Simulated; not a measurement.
**Settings compared: ScI2**

Launch command:

```bash
dft run input.yaml --threads 1 --pin off --max-ram 2560MiB --backend cpu --events-out ev --progress --plain --runs-dir out
```

The input file (plane waves):

```yaml
crystal:
  lattice:
    - [0.0, 0.0, 6.212767]
    - [6.202473, 0.0, 0.0]
    - [3.101236, 5.824662, -3.106384]
  atoms:
    - { symbol: I, position: [0.11811, 0.1032, 0.23622] }
    - { symbol: I, position: [0.88189, 0.8968, 0.76378] }
    - { symbol: I, position: [0.38189, 0.33942, 0.76378] }
    - { symbol: I, position: [0.61811, 0.66058, 0.23622] }
    - { symbol: Sc, position: [0.25, 0.0, 0.0] }
    - { symbol: Sc, position: [0.75, 0.0, 0.0] }
  symmetry: { tolerance: 0.0003 }
kpoints:
  mp_grid: { grid: [4, 4, 4], shift: [0, 0, 0] }
magnetization:
  spin_polarized: false
scf:
  occupations: { method: fermi_dirac }
hamiltonian:
  pseudopotentials: { kind: paw }
  xc: pbe
basis:
  ecutwfc: 420
output:
  forces: true
  stress: true
  eigenvalues: true
```

Origin of the cell: a known structure type with other elements, at an estimated volume, so it need not be a known compound.

The smearing width isn't typed, so it takes its default of 0.1 eV.

Output of this run (shortened):

```
SCF iter   1: F=—  HF=-34325.395719 eV  Δρ=6.22e-3  dr2=4.94e-2
SCF iter   2: F=—  HF=-34325.401739 eV  Δρ=1.77e-3  dr2=4.71e-3
SCF iter   3: F=—  HF=-34325.401519 eV  Δρ=6.40e-4  dr2=1.24e-3
SCF iter   4: F=—  HF=-34325.401603 eV  Δρ=3.68e-4  dr2=2.87e-4
SCF iter   5: F=—  HF=-34325.401614 eV  Δρ=1.42e-4  dr2=5.97e-5
SCF iter   6: F=—  HF=-34325.401525 eV  Δρ=3.10e-5  dr2=2.66e-6
SCF iter   7: F=—  HF=-34325.401526 eV  Δρ=9.96e-6  dr2=2.60e-7
SCF iter   8: F=-34325.401526 eV  HF=-34325.401526 eV  Δρ=2.99e-6  dr2=2.60e-8
SCF 1 converged in 8 iterations: F = -34325.401526 eV  dr2 = 2.60e-8
SCF converged after 8 iterations
Free energy (F): -34325.401526 eV
Harris-Foulkes:  -34325.401526 eV  (|F-HF|=1.95e-9)
Internal energy: -34325.244285 eV  (E = F + TS)
E sigma→0 (E₀):  -34325.322906 eV
Entropy (-TS):   -0.157241 eV (-26.207 meV/atom)
Fermi energy:    7.703590 eV
--- Per-component energies (eV) ---
  E_band       = -1947.546909
  E_kinetic    = 1307.227816
  E_local      = -11726.229178  (includes V_loc(G=0)·N_el)
  E_nonlocal   = -187.632473
  E_hartree    = 5675.279853
  E_xc         = -729.714222
  E_vxc        = -784.476869  (∫ρ·V_xc dr)
  E_paw        = -21182.002527  (= ΣΔE_a)
  E_vpaw       = -1906.988950  (= ΣTr[D̂ρ^β])
  E_aug_tail   = -0.000002  (compensation charges beyond the density's cutoff)
  E_ewald      = -7482.173553
  E_smearing   = -0.157241  (= −TS)
  Σ components = -34325.401526   (vs F -34325.401526, Δ=0.00e0)
--- Forces (eV/Å), atoms counted from 1 ---
  atom   1  I      3.478487     3.448579    -0.000000
  atom   2  I     -3.478487    -3.448579     0.000000
  atom   3  I      3.478487    -3.448579     0.000000
  atom   4  I     -3.478487     3.448579    -0.000000
  atom   5  Sc     0.000000    -0.000000    -0.000000
  atom   6  Sc     0.000000     0.000000     0.000000
  max |Σ_I F_I| component: 0.00e0 eV/Å
--- Stress (GPa, compression-positive) ---
       14.244876      -0.000000      -0.000000
       -0.000000      14.284812       0.000000
       -0.000000       0.000000      18.461400
  P = ⅓ Tr σ = 15.6637 GPa (156.637 kbar)
```

The same input was run again with these changes:

1. `scf.occupations.method` fermi_dirac → cold; `scf.occupations.width` default → 0.2; `magnetization` { spin_polarized: false } → { spin_polarized: true } (starts: ferro); typed moments: I1 3, I2 2, I3 3, I4 2, Sc5 1, Sc6 3
2. `kpoints.mp_grid.shift` [0, 0, 0] → [0.5, 0.5, 0.5]
3. `scf.mixing.algorithm` default → anderson; `scf.mixing.beta` default → 0.9; `scf.mixing.ndim` default → 8
4. `scf.mixing.algorithm` default → broyden; `scf.mixing.beta` default → 0.05; `scf.mixing.ndim` default → 16

```
 run        end  SCF iterations  P (GPa)  max force component (eV/Å)  moment (μB)  ΔE(σ→0) (meV/atom)
base  converged               8    15.66                       3.478            –                   0
   1  converged              38    15.61                       3.490         0.00               -0.30
   2  converged               8    15.69                       3.476            –                2.94
   3  converged               8    15.66                       3.479            –                0.00
   4  converged              14    15.66                       3.478            –                0.00
```

Energies are compared only where functional, datasets, charge and starting cell are the same.

Caveats of the base run: no spin-orbit coupling, though heavy elements are present.

Run 1: a starting moment was lost; typed moments were cut to what the open shells hold; wide smearing.
Run 2: the k mesh keeps only part of the crystal's symmetry.

The base run ran for 6.8 s on 1 thread of Intel(R) Xeon(R) 6975P-C (Granite Rapids), with other jobs on the host, peak memory 0.57 GiB, from the program's own first density.
